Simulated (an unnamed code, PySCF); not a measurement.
# What different calculations give for H3Al (SMILES [AlH3])

**Molecular properties.** Dipole moment: 0.00 D (B3LYP/def2-TZVPD, PySCF) [1]. Dipole moment: 0.00 D (M06-2X/def2-TZVPD, PySCF) [1]. Dipole moment: 0.00 D (PBE/def2-TZVPD, PySCF) [1]. Dipole moment: 0.00 D (PBE/def2-TZVPD, PySCF) [2]. Dipole moment: 0.00 D (r2SCAN/def2-TZVPD, PySCF) [2]. Highest occupied level: -8.40 eV (B3LYP/def2-TZVPD, PySCF) [1]. Highest occupied level: -9.72 eV (M06-2X/def2-TZVPD, PySCF) [1]. Highest occupied level: -7.31 eV (PBE/def2-TZVPD, PySCF) [2]. Highest occupied level: -7.31 eV (PBE/def2-TZVPD, PySCF) [1]. Highest occupied level: -8.58 eV (PBE0/def2-TZVPD, PySCF) [2]. Highest occupied level: -7.62 eV (r2SCAN/def2-TZVPD, PySCF) [2]. Mean static polarisability: 32.5 bohr³ (M06-2X/def2-TZVPD, PySCF) [1]. Mean static polarisability: 34.1 bohr³ (PBE/def2-TZVPD, PySCF) [1]. Mean static polarisability: 34.0 bohr³ (PBE/def2-TZVPD, PySCF) [2]. Mean static polarisability: 32.6 bohr³ (PBE0/def2-TZVPD, PySCF) [2]. Mean static polarisability: 32.6 bohr³ (r2SCAN/def2-TZVPD, PySCF) [2]. Orbital gap: 6.42 eV (B3LYP/def2-TZVPD, PySCF) [1]. Orbital gap: 8.52 eV (M06-2X/def2-TZVPD, PySCF) [1]. Orbital gap: 4.77 eV (PBE/def2-TZVPD, PySCF) [1]. Orbital gap: 6.84 eV (PBE0/def2-TZVPD, PySCF) [2]. Orbital gap: 5.49 eV (r2SCAN/def2-TZVPD, PySCF) [2]. Atomisation energy: 212.4 kcal/mol (CCSD(T)/CBS(cc-pV(Q+d)Z,cc-pV(5+d)Z) + [CCSDT(Q) - CCSD(T)]/cc-pV(5+d)Z + [FCI - CCSDT(Q)]/cc-pV(D+d)Z + core + X2C, the unnamed code) [3].

[1] gas phase, geometry ωB97X-D3(BJ)/def2-TZVPD. [2] gas phase, geometry B3LYP-D3(BJ)/def2-TZVPD. [3] electronic, to ground-state atoms. No spin-orbit coupling.

Levels differ between rows, so values are not all on one footing.
